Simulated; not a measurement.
A starting guess for BeTe:

```xyz
4
Lattice="3.8206 0.0000 0.0000 -1.9103 3.3088 0.0000 0.0000 0.0000 5.3250" Properties=species:S:1:pos:R:3 pbc="T T T"
Be     0.0000     0.0000     0.0000
Be     0.0000     0.0000     2.6625
Te     0.0000     2.2059     1.3313
Te     1.9103     1.1029     3.9938
```

### Question
What pressure does the unnamed program at the PBE level (PAW) find here?

### Answer
13.0 GPa.

### Question
Cell and atoms are relaxed under the start's symmetry. What changes?

### Answer
The volume grows by 15.0 % and the energy changes by -131 meV/atom; space group P6_3/mmc. Structure at the end of this first relaxation, on a coarse k-mesh:
```xyz
4
Lattice="3.8611 0.0000 0.0000 -1.9306 3.3438 0.0000 0.0000 0.0000 5.9967" Properties=species:S:1:pos:R:3 pbc="T T T"
Be     0.0000     0.0000     0.0000
Be     0.0000     0.0000     2.9983
Te     0.0000     2.2292     1.4992
Te     1.9306     1.1146     4.4975
```

A made-up cell: these elements were put on the sites of a structure type; neither database checked (COD, Materials Project) lists it. COD files the formula under space group No. 216, so this cell is another polymorph or a model. Its standing as an ambient phase is unchecked. The PBE relaxation kept the symmetry of its start; whether a distortion lowers the energy is not shown. Spin–orbit coupling is left out wherever it is not named.

Potentials: the later of the program's two PAW sets.
